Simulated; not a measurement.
Here is the system:

CuC6:
```yaml
crystal:
  lattice:
    - [0.00000, 3.73441, -2.16116]
    - [0.00000, 3.73441, 2.16116]
    - [3.98073, 0.00000, 0.00000]
  atoms:
    - { symbol: C, position: [0.03133, 0.96867, 0.00000] }
    - { symbol: C, position: [0.03409, 0.62732, 0.00000] }
    - { symbol: C, position: [0.36936, 0.29846, 0.00000] }
    - { symbol: C, position: [0.37268, 0.96591, 0.00000] }
    - { symbol: C, position: [0.70154, 0.63064, 0.00000] }
    - { symbol: C, position: [0.69594, 0.30406, 0.00000] }
    - { symbol: Cu, position: [0.11086, 0.88914, 0.50000] }
```

This is the PBEsol-relaxed structure.

Problem. All from the unnamed program at the PBEsol level (PAW), unless another level is named. Estimate the electronic character.

Solution. metallic (no gap).

Problem. What about the formation energy from the elements (no fitted shifts)?

Solution. 0.39 eV/atom.

Problem. What about the density of states at the Fermi level?

Solution. 0.21 states/eV per atom (mean over ±0.08 eV).

Space group Amm2. The start of the workflow was typed in or built on a structure type; neither database checked (COD, Materials Project) lists it. Whether it is the stable phase at ambient conditions was not checked. Symmetry was held in the PBEsol relaxation. At this level the phase is dynamically unstable (imaginary phonons). No spin polarisation was allowed. Its formation energy is positive at this level, so the cell may be metastable or incomplete. The references are the lowest solids computed at this level, not always the standard phases.

Potentials: the earlier of the program's two PAW sets. The files were generated under PBE; for other functionals the program regenerates the frozen cores, and for LDA and PBEsol the local potential too.
